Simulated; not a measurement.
**HfF5 and its competing phases**

Level of theory: DFT PBE, scalar-relativistic, plane waves, PAW. Settings: cutoff 420 eV, Γ-centred meshes spaced at most about 0.3 Å⁻¹, and about 0.25 Å⁻¹ or finer for metals (2π included), Gaussian smearing. No spin polarisation.

Energies over the elements count from the elements' standard structures at the same level (F₂ as a molecule), with no fitted energy shifts.

These are static total energies at zero pressure. No dispersion correction is applied, so the spacing and binding between layers, chains or molecules are poorly described (HfF5 Pmmm). These runs have no spin–orbit coupling, which can matter for Hf. In HfF5 Pmmm an odd number of electrons in the primitive cell allows no gap without spin; a larger cell or a magnetic state could open one. A magnetic state wasn't ruled out in cells without spin, among them HfF5 Pmmm.

The competitors are the elements and 1 reference phase of this chemical system (from databases or known types: HfF4), relaxed at the same level; other known phases may be missing.

The candidate was reached from: random cell.

```
CELL_PARAMETERS angstrom
3.97069 0.00000 0.00000
0.00000 4.15643 0.00000
0.00000 0.00000 7.30406
ATOMIC_POSITIONS crystal
Hf 0.50000 0.00000 0.50000
F 0.50000 0.00000 0.22315
F 0.50000 0.00000 0.77685
F 0.50000 0.50000 0.50000
F 0.00000 0.00000 0.35575
F 0.00000 0.00000 0.64425
```

The lowest competing mixture at this composition:

```json
{"phase": "F₂ gas", "space group": "-", "source": "element", "share of atoms": "0.1667", "ΔE_f (eV/atom)": "0.000"}
{"phase": "HfF4", "space group": "C2/c (No. 15)", "source": "Materials Project", "share of atoms": "0.8333", "ΔE_f (eV/atom)": "-3.710"}
```

Question: What are the hull's energy here, the candidate's formation energy and its margin?

Answer: The hull lies at -3.092 eV/atom, the weighted sum of the last column. The candidate has -2.750 eV/atom, which is 0.34 eV/atom above it. The candidate matches no cell in the subsets of the Crystallography Open Database and the Materials Project at hand. Such a cell could exist only far from equilibrium.
